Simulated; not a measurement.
GeTe:
```xyz
2
Lattice="2.0936 1.2087 3.6911 -2.0936 1.2087 3.6911 0.0000 -2.4175 3.6911" Properties=species:S:1:pos:R:3 pbc="T T T"
Ge     0.0000     0.0000     0.0872
Te     0.0000     0.0000     5.2170
```

Relaxed with r²SCAN. Special points in fractions of this cell's reciprocal vectors: Γ (0.000, 0.000, 0.000); T (0.500, 0.500, 0.500); H2 (0.762, 0.238, 0.500); H0 (0.500, -0.238, 0.238); L (0.500, 0.000, 0.000); S0 (0.369, -0.369, 0.000); S2 (0.631, 0.000, 0.369); F (0.500, 0.000, 0.500).

### Question
List the band energies nearest the valence-band maximum at these points for plane-wave PAW r²SCAN.

### Answer
In eV from the valence-band maximum; about four levels below and three above (degenerate sets whole), none deeper than 8.9 eV; points with the same levels are listed once.

| k | below | above |
|---|---|---|
| Γ | -5.06 -2.06 -1.89 -1.89 | 2.55 3.28 3.28 |
| T | -8.87 -1.63 -1.63 -0.27 | 0.96 0.96 1.65 |
| H2 | -8.59 -4.96 -4.75 -0.92 | 1.44 5.39 5.44 |
| L | -2.21 -2.13 -0.28 | 0.59 0.87 1.31 |
| S0 | -8.67 -5.25 -3.27 -2.66 | 3.22 3.73 5.28 |
| F | -7.93 -5.30 -3.65 -3.65 | 2.30 5.41 6.30 |

Space group R3m. The r²SCAN relaxation kept the symmetry of its start. This is the ferroelectric, rhombohedrally distorted rock-salt phase, with three shorter and three longer Ge–Te bonds per atom, computed without a dispersion correction. Scalar-relativistic: spin–orbit coupling is off unless named, which matters more the heavier the elements.

Potentials: the later of the program's two PAW sets.
